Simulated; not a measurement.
Here is the system:

Rb₂Te:
Space group Fm-3m (No. 225); a = 8.4323 Å, b = 8.4323 Å, c = 8.4323 Å, α = 90.00°, β = 90.00°, γ = 90.00°

```csv
atom,site,symmetry,x,y,z
Rb,8c,-43m,0.2500,0.2500,0.2500
Te,4a,m-3m,0.0000,0.0000,0.0000
```
(The calculation used a cell of 3 atoms; values per cell refer to that cell.)

This is the PBEsol-relaxed structure.

Task: All from DFT-PBEsol with PAW potentials, unless another level is named. Predict the Bader charges.

Result: Rb +0.72, Te -1.45 e.

Task: And the electronic dielectric constant ε∞ (DFPT)?

Result: 3.52.

The workflow started from a Materials Project entry (that database holds measured and hypothetical structures alike); the Crystallography Open Database copy checked does not list it. Its standing as an ambient phase is unchecked. Symmetry was held in the PBEsol relaxation; whether a distortion lowers the energy is not shown. Spin–orbit coupling is left out wherever it is not named.

Potentials: the later of the program's two PAW sets.
